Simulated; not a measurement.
Screening note. A quarter-wave layer cancels reflection when its index is the square root of the substrate's.

The reference row is Si. The reference is the substrate, in air, at normal incidence and 1310 nm. Its own row shows the bare surface.

Computed with a plane-wave PAW program. ε∞: LDA, linear response, mean over directions (which differ by under 30 %); gap: HSE06, on its own or a semilocal cell. Cells of the HSE06 gaps: its own cell for Si, ZnInGaO4, HfSiO4, monoclinic HfO2; the r²SCAN cell for Si3N4 (I-43d, cI28).

Runs started from generated or typed cells of the structure named: Si. No claim is made that these are known or stable phases: Si3N4 (I-43d, cI28). ZnInGaO4 (R3m) is an ordered model: Zn and Ga sit in separate layers, while in the real crystal they mix on shared sites. Over 15 meV/atom above the lowest phase of their formula at hand: Si3N4 (I-43d, cI28) (100 meV/atom, r²SCAN). Spin–orbit coupling is left out unless named; it moves the gap of ZnInGaO4, HfSiO4, monoclinic HfO2 by under 0.05 eV.

```tsv
crystal	ε∞	E_g (eV)
Si (diamond type), reference	13.3	1.14
Si3N4 (I-43d, cI28)	4.67	5.51
ZnInGaO4 (R3m)	4.49	3.03
HfSiO4 (I4₁/amd)	3.99	7.24
monoclinic HfO2	4.98	5.72
```

Model: n = √ε∞; thickness = λ/4n; R = ((n_s − n²)/(n_s + n²))², n_s the substrate's index.

### Question
Compute n, quarter wave and reflectance for monoclinic HfO2, showing the steps.

### Answer

- n = √4.98 = 2.232
- quarter wave: 1310/(4 × 2.232) = 147 nm
- R = 100 × ((3.647 − 2.232²)/(3.647 + 2.232²))² = 2.4 %

### Question
Which order results for reflectance (lowest first)?

### Answer
The same steps for every row:

| crystal | n | quarter wave (nm) | reflectance (%) |
|---|---|---|---|
| Si (diamond type), reference | 3.647 | 90 | 32 |
| Si3N4 (I-43d, cI28) | 2.161 | 152 | 1.5 |
| ZnInGaO4 (R3m) | 2.119 | 155 | 1.1 |
| HfSiO4 (I4₁/amd) | 1.997 | 164 | 0.20 |
| monoclinic HfO2 | 2.232 | 147 | 2.4 |

By reflectance (lowest first): HfSiO4 (0.20 ± 0.54) ≈ ZnInGaO4 (1.1 ± 1.2) ≈ Si3N4 (I-43d, cI28) (1.5 ± 1.5) ≈ monoclinic HfO2 (2.4 ± 1.8). The ± follows from allowances picked for this note (ε∞ 12 %, 0.075 % on the figure itself), carried to first order and added in quadrature, each row's own inputs moving alone; ≈ joins neighbours closer than their two ± added in quadrature.

The ideal index is √3.647 = 1.91.

ε∞ is the long-wavelength electronic value; dispersion raises indices towards the gap. Anisotropic crystals enter by their mean, and deposited films are often less dense. Where several phases of a formula are at hand, those over 0.1 eV/atom above the lowest were not drawn (by r²SCAN where it compared them, else by the largest value; a layered or molecular lowest phase counts only with a dispersion term); other phases could lie lower still. Crystals of Pb, Bi, Tl or Hg, those whose gap spin–orbit coupling moves by over 0.3 eV, and those of Te, I or Sb with no such test at hand were not drawn. Rows are a sample, mostly of low-index crystals, kept where two or more cut the reflection markedly; agreement with measurement did not enter. Limits of the draw: gap over 0.6 eV, ε∞ under 5.5 but for familiar substrates; for ε, a gap over 0.5 eV at its level, values under 300, no layered crystals; no unfamiliar magnets, and cubic perovskites only if shown or known to be stable. As a rule kept out of such tables: 4f compounds, open-shell compounds run without a Hubbard term, cells found unstable in the tests at hand, cells close to a higher symmetry, and runs set to a pressure or over 12 % in volume from the crystal's fullest run.
